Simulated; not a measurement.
**Tl₃Hg: relaxed-ion elastic tensor**

Method: DFT PBEsol, scalar-relativistic, plane waves, PAW. Plane waves to 420 eV; Γ-centred k mesh 10×10×10; Fermi-Dirac smearing of 0.15 eV. No spin polarisation.

Relaxed structure:
```yaml
crystal:
  lattice:
    - [4.77946, 0.00000, 0.00000]
    - [0.00000, 4.77946, 0.00000]
    - [0.00000, 0.00000, 4.77946]
  atoms:
    - { symbol: Tl, position: [0.00000, 0.50000, 0.50000] }
    - { symbol: Tl, position: [0.50000, 0.00000, 0.50000] }
    - { symbol: Tl, position: [0.50000, 0.50000, 0.00000] }
    - { symbol: Hg, position: [0.00000, 0.00000, 0.00000] }
```

In a metal, frequencies and elastic constants depend on the k mesh and the smearing, soft modes and shear constants most. Spin–orbit coupling is left out, which can shift energies with elements as heavy as these.

Problem. Give the relaxed-ion elastic constants (GPa, Voigt order xx yy zz yz xz xy, on the axes of the cell above).

Solution.
C11 = 39.3, C12 = 36.0, C13 = 36.0, C22 = 39.3, C23 = 36.0, C33 = 39.3, C44 = 7.0, C55 = 7.0, C66 = 7.0 GPa; the others vanish.

Problem. Is the crystal stable against homogeneous strain?

Solution. Too close to call: the least eigenvalue is 3.2 GPa, within what the k mesh leaves open in a metal.

Whether Tl3Hg exists in this form wasn't checked.

The PBEsol elastic-constant run behind this (4 atoms in its input) took 1.9 min on 2 threads (processor not recorded). The program was a development build.
